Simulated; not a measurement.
## How far is this Y₂Al from the hull?

Method: DFT PBE, scalar-relativistic, plane waves, PAW. Settings: cutoff 420 eV, Γ-centred meshes spaced at most about 0.3 Å⁻¹, and about 0.25 Å⁻¹ or finer for metals (2π included), Gaussian smearing. No spin polarisation.

The zero of energy is the elements' standard structures at the same level; no fitted shifts are applied.

These are static total energies at zero pressure.

The competitors are the elements and 7 reference phases of this chemical system (from databases or known types: Y2Al, Y3Al, Y3Al2, Y5Al3, YAl, YAl2, YAl3), relaxed at the same level; other known phases may be missing.

The candidate was reached from: a relaxed cell, shaken at random and relaxed again.

```cif
data_structure
_symmetry_space_group_name_H-M 'C2/m'
_symmetry_Int_Tables_number 12
_cell_length_a 10.2424
_cell_length_b 6.4238
_cell_length_c 7.2128
_cell_angle_alpha 90.000
_cell_angle_beta 134.620
_cell_angle_gamma 90.000
_cell_volume 337.79
loop_
_atom_site_label
_atom_site_type_symbol
_atom_site_symmetry_multiplicity
_atom_site_Wyckoff_symbol
_atom_site_fract_x
_atom_site_fract_y
_atom_site_fract_z
_atom_site_occupancy
Y1 Y 4 i 0.68359 0.00000 0.52266 1
Y2 Y 4 i 0.66181 0.50000 0.84320 1
Al1 Al 4 g 0.00000 0.71663 0.00000 1
```

Task: Is it stable, and against what?

Result: Not the lowest form: another structure of the same formula lies lower. Its formation energy is -0.244 eV/atom. The lowest competing phase at this composition is this:

| phase | space group | source | share of atoms | ΔE_f (eV/atom) |
| --- | --- | --- | --- | --- |
| Y2Al | Pnma (No. 62) | Materials Project | 1.0000 | -0.318 |

The candidate lies 74 meV/atom above this phase (75 meV/atom from unrounded values). The candidate matches no cell in the subsets of the Crystallography Open Database and the Materials Project at hand. It is metastable at best. Checks: no imaginary mode on a 2×2×1 q mesh.
